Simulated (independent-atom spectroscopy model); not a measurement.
**X-ray reflectivity of Sn / Zr / BaTiO₃ / AlAs / SiC**

Simulated: specular X-ray reflectivity by Parratt recursion with Névot-Croce roughness and Henke factors; no beam divergence or background; θ is the grazing angle of incidence, not 2θ. Photon energy 8047.8 eV; layers from the top.

| layer | density (g/cm³) | thickness (nm) | roughness of its top (nm) |
| --- | --- | --- | --- |
| Sn | 7.18 | 23.9 | 0.83 |
| Zr | 6.19 | 21.7 | 0.63 |
| BaTiO₃ | 5.15 | 42.8 | 0.88 |
| AlAs | 3.63 | 43.2 | 0.33 |
| SiC | 3.21 | substrate | 0.63 |

```
θ (°)  log₁₀ R
 0.06    -0.02
 0.07    -0.02
 0.08    -0.02
 0.09    -0.03
  0.1    -0.03
 0.11    -0.03
 0.12    -0.04
 0.13    -0.04
 0.14    -0.04
 0.15    -0.05
 0.16    -0.05
 0.17    -0.05
 0.18    -0.06
 0.19    -0.06
  0.2    -0.07
 0.21    -0.07
 0.22    -0.08
 0.23    -0.08
 0.24    -0.09
 0.25    -0.10
 0.26    -0.10
 0.27    -0.11
 0.28    -0.12
 0.29    -0.14
  0.3    -0.15
 0.31    -0.17
 0.32    -0.19
 0.33    -0.23
 0.34    -0.28
 0.35    -0.34
 0.36    -0.43
 0.37    -0.52
 0.38    -0.66
 0.39    -0.84
  0.4    -0.97
 0.41    -1.05
 0.42    -1.08
 0.43    -1.12
 0.44    -1.23
 0.45    -1.30
 0.46    -1.30
 0.47    -1.34
 0.48    -1.43
 0.49    -1.51
  0.5    -1.60
 0.51    -1.79
 0.52    -1.93
 0.53    -1.85
 0.54    -1.80
 0.55    -1.84
 0.56    -1.89
 0.57    -1.89
 0.58    -1.92
 0.59    -2.05
  0.6    -2.14
 0.61    -2.08
 0.62    -2.04
 0.63    -2.13
 0.64    -2.29
 0.65    -2.38
```

The reflectivity stays below one half from 0.35° on. Away from its ends the grid shows 2 minima deeper than 0.02 in log₁₀ R, and log₁₀ R is -2.4 at 0.65°. Above the critical angle this step would barely resolve the fastest fringes.
